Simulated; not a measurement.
Values for one crystal, relaxed and computed with PBEsol in a plane-wave PAW code; other levels are named.

| Quantity | Result |
|---|---|
| Volume per atom | 34.95 Å³ |
| Band gap | 0.53 eV (direct) |
| Bulk modulus (Birch–Murnaghan fit) | 38.8 GPa |
| Gap with spin–orbit coupling | 0.33 eV |
| Hole effective mass with spin–orbit coupling | 0.10, 0.10, 1.8 mₑ (principal values) |
| Mechanical stability | stable (all eigenvalues of C positive) |
| Electron effective mass | 0.12, 0.12, 0.80 mₑ (principal values) |

Task: Pick the material that matches.
(A) Cs2CaBr4, I4/mmm (Cs on 4e, Ca on 2a, Br on 4e, Br on 4c)
(B) BaTbO3, cubic perovskite
(C) TiCdO3, R-3 (Ti on 6c, Cd on 6c, O on 18f)
(D) Ba4Sb2O, I4/mmm (Ba on 4e, Ba on 4c, Sb on 4e, O on 2b)

Result: D, Ba4Sb2O, I4/mmm (Ba on 4e, Ba on 4c, Sb on 4e, O on 2b)

The first step of the workflow began from a Materials Project structure, measured or hypothetical; the Crystallography Open Database files this formula in space group No. 139, but the cells were not matched. Whether it is the stable phase at ambient conditions was not checked. The PBEsol relaxation kept the symmetry of its start; whether a distortion lowers the energy is not shown. Spin–orbit coupling is left out wherever it is not named.

Potentials: the later of the program's two PAW sets.
